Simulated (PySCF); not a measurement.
**What different calculations give for FSr+ (SMILES [F][Sr+])**

**Molecular properties.** Highest occupied level: -15.91 eV (CAM-B3LYP/def2-TZVPD, PySCF) [1]. Highest occupied level: -19.03 eV (HF/def2-TZVPD, PySCF) [1]. Highest occupied level: -16.31 eV (M06-2X/def2-TZVPD, PySCF) [1]. Highest occupied level: -12.66 eV (PBE/def2-TZVPD, PySCF) [1]. Highest occupied level: -14.38 eV (PBE0/def2-TZVPD, PySCF) [1]. Mean static polarisability: 15.8 bohr³ (CAM-B3LYP/def2-TZVPD, PySCF) [1]. Mean static polarisability: 13.2 bohr³ (HF/def2-TZVPD, PySCF) [1]. Mean static polarisability: 15.2 bohr³ (M06-2X/def2-TZVPD, PySCF) [1]. Mean static polarisability: 17.5 bohr³ (PBE/def2-TZVPD, PySCF) [1]. Mean static polarisability: 15.9 bohr³ (PBE0/def2-TZVPD, PySCF) [1]. Orbital gap: 9.61 eV (CAM-B3LYP/def2-TZVPD, PySCF) [1]. Orbital gap: 14.09 eV (HF/def2-TZVPD, PySCF) [1]. Orbital gap: 9.69 eV (M06-2X/def2-TZVPD, PySCF) [1]. Orbital gap: 5.17 eV (PBE/def2-TZVPD, PySCF) [1]. Orbital gap: 7.59 eV (PBE0/def2-TZVPD, PySCF) [1].

[1] gas phase, geometry B3LYP-D3(BJ)/def2-TZVPD.

Levels differ between rows, so values are not all on one footing.
